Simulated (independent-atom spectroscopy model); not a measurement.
Calculated: angle-resolved photoelectron peak ratio of a uniform film on a substrate, with effective attenuation lengths from TPP-2M inelastic mean free paths (nominal band gaps) corrected for elastic scattering by the single-scattering albedo, Dirac-Hartree-Slater cross sections, magic-angle geometry in the dipole approximation. Angles are from the surface normal. Film Rh (11.2 g/cm³) on SiC (3.21 g/cm³), photon energy 1253.6 eV, peaks Rh 3d5/2 (film) and C 1s (substrate).

Attenuation lengths: 1.06 nm for the film peak in the film, 1.09 nm for the substrate peak in the film and 1.93 nm in the substrate.

Q: The model is R = R∞·[1 − exp(−d/(L_f cos θ))]/exp(−d/(L_s cos θ)), with L_f and L_s the lengths of the film and substrate peaks in the film, and R∞ = 6.269 the ratio of the two bulk signals. How thick is the film?

```
emission angle (°)  film/substrate ratio
                 0                  8.74
                10                  8.94
                20                  9.60
                30                  10.9
                40                  13.3
                45                  15.2
                50                  18.0
                55                  22.3
```

A: d = 0.94 nm. At normal emission 1 − exp(−d/L_f) = 0.586 and exp(−d/L_s) = 0.421, which gives R ≈ 8.74.
